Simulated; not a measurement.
Q: Name crystals whose computed values (PBE (plane waves, PAW)) fall in these windows: ε∞ 4.4 to 6.5; Θ_D (K) 340 to 450; electron conductivity mass (mₑ) 0.11 to 0.14.

A: 

```json
[
 {"crystal": "ZnO, zinc blende", "ε∞": "5.52", "Θ_D (K)": "396", "electron conductivity mass (mₑ)": "0.12"}
]
```
Others may fit too.

Not the usual ambient phase: ZnO, zinc blende. The cell was relaxed under the symmetry of its start.

Potentials: the later of the program's two PAW sets.
